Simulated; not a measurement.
CdIn2S4 (spinel, Fd-3m) under volume change, PBEsol in a plane-wave PAW code, atoms relaxed at each volume in a fixed, uniformly scaled cubic cell.

```json
[
 {"V (Å³/atom)": "20.752", "E − E(relaxed) (meV/atom)": "49.9", "P (GPa)": "8.53", "gap on the k-mesh (eV)": "1.76"},
 {"V (Å³/atom)": "21.437", "E − E(relaxed) (meV/atom)": "20.8", "P (GPa)": "5.18", "gap on the k-mesh (eV)": "1.56"},
 {"V (Å³/atom)": "22.121", "E − E(relaxed) (meV/atom)": "4.9", "P (GPa)": "2.37", "gap on the k-mesh (eV)": "1.37"},
 {"V (Å³/atom)": "22.805", "E − E(relaxed) (meV/atom)": "0.0", "P (GPa)": "-0.01", "gap on the k-mesh (eV)": "1.20"},
 {"V (Å³/atom)": "23.489", "E − E(relaxed) (meV/atom)": "4.4", "P (GPa)": "-2.00", "gap on the k-mesh (eV)": "1.03"},
 {"V (Å³/atom)": "24.173", "E − E(relaxed) (meV/atom)": "16.6", "P (GPa)": "-3.68", "gap on the k-mesh (eV)": "0.87"},
 {"V (Å³/atom)": "24.857", "E − E(relaxed) (meV/atom)": "35.4", "P (GPa)": "-5.09", "gap on the k-mesh (eV)": "0.73"}
]
```

What does a third-order Birch–Murnaghan fit give for V₀, B₀ and B′?

V₀ = 22.80 Å³/atom, B₀ = 72.4 GPa, B′ = 4.7.

How does the gap respond to pressure near equilibrium?

dE_g/d ln V ≈ -5.7 eV, so dE_g/dP = −(dE_g/d ln V)/B₀ ≈ 79 meV/GPa (for the gap sampled on this mesh).

The cell was relaxed with PBEsol under the symmetry of its start. Scalar-relativistic: spin–orbit coupling is off unless named, which matters more the heavier the elements.

Potentials: the later of the program's two PAW sets.
